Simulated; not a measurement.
MgF₂ (rutile)

```
CELL_PARAMETERS angstrom
      4.55548     0.00000     0.00000
      0.00000     4.55548     0.00000
      0.00000     0.00000     6.02402
ATOMIC_POSITIONS crystal
  Mg 0.50000 0.50000 0.25000
  Mg 0.50000 0.50000 0.75000
  Mg 0.00000 0.00000 0.00000
  Mg 0.00000 0.00000 0.50000
  F  0.80298 0.19702 0.25000
  F  0.80298 0.19702 0.75000
  F  0.19702 0.80298 0.25000
  F  0.19702 0.80298 0.75000
  F  0.30298 0.30298 0.00000
  F  0.30298 0.30298 0.50000
  F  0.69702 0.69702 0.00000
  F  0.69702 0.69702 0.50000
```

A phonon eigenvector at Z = (0.0, 0.0, 0.5) is frozen into this cell: atom i moves by Q times the vector below, so Q is the largest atomic displacement, in Å. The cell is held. It is one choice among 2 degenerate patterns. (q is in reciprocal vectors of the primitive cell; the cell shown is doubled to hold the pattern.)

```json
[
 {"atom": "Mg1", "x": "0.000", "y": "0.000", "z": "-0.720"},
 {"atom": "Mg2", "x": "0.000", "y": "0.000", "z": "0.720"},
 {"atom": "Mg3", "x": "0.000", "y": "0.000", "z": "0.097"},
 {"atom": "Mg4", "x": "0.000", "y": "0.000", "z": "-0.097"},
 {"atom": "F5", "x": "-0.095", "y": "0.095", "z": "0.525"},
 {"atom": "F6", "x": "0.095", "y": "-0.095", "z": "-0.525"},
 {"atom": "F7", "x": "0.095", "y": "-0.095", "z": "0.525"},
 {"atom": "F8", "x": "-0.095", "y": "0.095", "z": "-0.525"},
 {"atom": "F9", "x": "-0.705", "y": "-0.705", "z": "-0.071"},
 {"atom": "F10", "x": "0.705", "y": "0.705", "z": "0.071"},
 {"atom": "F11", "x": "0.705", "y": "0.705", "z": "-0.071"},
 {"atom": "F12", "x": "-0.705", "y": "-0.705", "z": "0.071"}
]
```

These are LDA (plane waves to 420 eV, PAW, scalar-relativistic) values and carry that method's errors. k mesh 7×7×6 (Γ-centred), Fermi-Dirac smearing 0.05 eV. Energies are smeared free energies. Compression counts positive. MgF2 was relaxed with its symmetry unable to fall. The relaxation of MgF2 began in Pnnm and ended in this group. ΔE is measured from the undisplaced structure.

| Q (Å) | ΔE (meV/cell) | −dE/dQ from forces (eV/Å) | P (GPa) |
|---|---|---|---|
| -0.280 | 3784 | 30.306 | 7.00 |
| -0.233 | 2533 | 23.504 | 4.62 |
| -0.187 | 1574 | 17.742 | 2.84 |
| -0.140 | 865 | 12.722 | 1.54 |
| -0.093 | 379 | 8.215 | 0.67 |
| -0.047 | 94 | 4.030 | 0.16 |
| 0.000 | 0 | 0.000 | 0.00 |
| 0.047 | 94 | -4.030 | 0.16 |
| 0.093 | 379 | -8.215 | 0.67 |
| 0.140 | 865 | -12.722 | 1.54 |
| 0.187 | 1574 | -17.742 | 2.84 |
| 0.233 | 2533 | -23.504 | 4.62 |
| 0.280 | 3784 | -30.306 | 7.00 |

Summary:

- Energy at Q = 0.280 Å: 3784 meV/cell
- Space group of the distorted cell: Cmm2 (No. 35), lowered from P4_2/mnm
- Symmetry of the curve: even: the same for both signs
- Shape of the curve: a single well with its minimum at or next to zero displacement
- Harmonic wavenumber from the curvature (finite differences): 434 cm⁻¹
- Wavenumber by perturbation theory (DFPT, on another k mesh): 434 cm⁻¹

(For displaced atoms, the force is minus the slope of the energy, and its curvature is a force constant, which sets phonon frequencies.)
